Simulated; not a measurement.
GaNi$_{3}$C (anti-perovskite, space group No. 221) under volume change, the unnamed program at the PBE level (PAW), scaled uniformly.

| V (Å³/atom) | E − E(relaxed) (meV/atom) | P (GPa) |
|---|---|---|
| 9.857 | 64.4 | 23.13 |
| 10.182 | 27.0 | 14.09 |
| 10.507 | 6.4 | 6.45 |
| 10.832 | 0.0 | 0.00 |
| 11.157 | 5.7 | -5.44 |
| 11.482 | 21.5 | -10.04 |
| 11.807 | 45.9 | -13.91 |

Problem. What does a third-order Birch–Murnaghan fit give for V₀, B₀ and B′?

Solution. V₀ = 10.83 Å³/atom, B₀ = 197 GPa, B′ = 4.6.

Space group Pm-3m (anti-perovskite). A made-up cell: these elements were put on the sites of a structure type; the Crystallography Open Database copy checked does not list it. Its standing as an ambient phase is unchecked. The cell was relaxed with PBE under the symmetry of its start; whether a distortion lowers the energy is not shown. The workflow began spin-polarised and lost its moments.

Potentials: the earlier of the program's two PAW sets.
